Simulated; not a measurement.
LaAgO2:
Space group R-3m, hexagonal axes (No. 166); a = b = 3.8198 Å, c = 18.4591 Å, α = β = 90.00°, γ = 120.00°

| atom | site | symmetry | x | y | z |
|---|---|---|---|---|---|
| La | 3b | -3m | 0.0000 | 0.0000 | 0.5000 |
| Ag | 3a | -3m | 0.0000 | 0.0000 | 0.0000 |
| O | 6c | 3m | 0.0000 | 0.0000 | 0.1104 |
(The calculation used a cell of 4 atoms; values per cell refer to that cell.)

Relaxed at zero pressure with r²SCAN (plane waves, PAW).

The volume is lowered by 3 % and shape and atoms relax at that volume. What pressure results, and how do the axes share the change?

3.2 GPa; a -1.2 %, b -1.2 %, c -0.7 %; the energy rises by 6 meV/atom.

The gap sampled on the k-mesh is 3.32 eV before. And after?

3.41 eV.

Give the new structure.


Space group R-3m, hexagonal axes (No. 166); a = 3.775 Å, b = 3.775 Å, c = 18.329 Å, α = 90.00°, β = 90.00°, γ = 120.00°

```csv
atom,site,symmetry,x,y,z
La,3b,-3m,0.0000,0.0000,0.5000
Ag,3a,-3m,0.0000,0.0000,0.0000
O,6c,3m,0.0000,0.0000,0.1103
```

The phase is kept; no other phase was compared at this pressure.

The first step of the workflow began from a Materials Project structure, measured or hypothetical; the Crystallography Open Database copy checked does not list it. Its standing as an ambient phase is unchecked. The r²SCAN relaxation kept the symmetry of its start; whether a distortion lowers the energy is not shown. The run is not spin-polarised. Spin–orbit coupling is left out wherever it is not named.

Potentials: the later of the program's two PAW sets.
